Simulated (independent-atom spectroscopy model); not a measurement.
X-ray reflectivity of CuO / In₂O₃ / Al₂O₃

Simulated: specular X-ray reflectivity by Parratt recursion with Névot-Croce roughness and Henke factors; no beam divergence or background; θ is the grazing angle of incidence, not 2θ. Photon energy 10000 eV; layers from the top.

```
layer  density (g/cm³)  thickness (nm)  roughness of its top (nm)
  CuO             6.19            48.7                       0.65
In₂O₃             6.41               3                       0.26
Al₂O₃             3.95       substrate                        0.3
```

```tsv
θ (°)	log₁₀ R
0.07	-0.02
0.09	-0.03
0.11	-0.04
0.13	-0.04
0.15	-0.05
0.17	-0.06
0.19	-0.08
0.21	-0.10
0.23	-0.12
0.25	-0.17
0.27	-0.30
0.29	-0.60
0.31	-0.93
0.33	-1.08
0.35	-1.34
0.37	-1.38
0.39	-1.70
0.41	-1.63
0.43	-1.88
0.45	-2.00
0.47	-1.94
0.49	-2.29
0.51	-2.23
0.53	-2.22
0.55	-2.61
0.57	-2.47
0.59	-2.45
0.61	-2.88
0.63	-2.72
0.65	-2.65
0.67	-3.09
0.69	-2.99
0.71	-2.83
0.73	-3.23
0.75	-3.30
0.77	-3.01
0.79	-3.31
0.81	-3.65
0.83	-3.22
0.85	-3.37
```

The reflectivity stays below one half from 0.29° on. Away from its ends the grid shows 8 minima deeper than 0.02 in log₁₀ R, and log₁₀ R is -3.4 at 0.85°. Above the critical angle this step would barely resolve the fastest fringes.
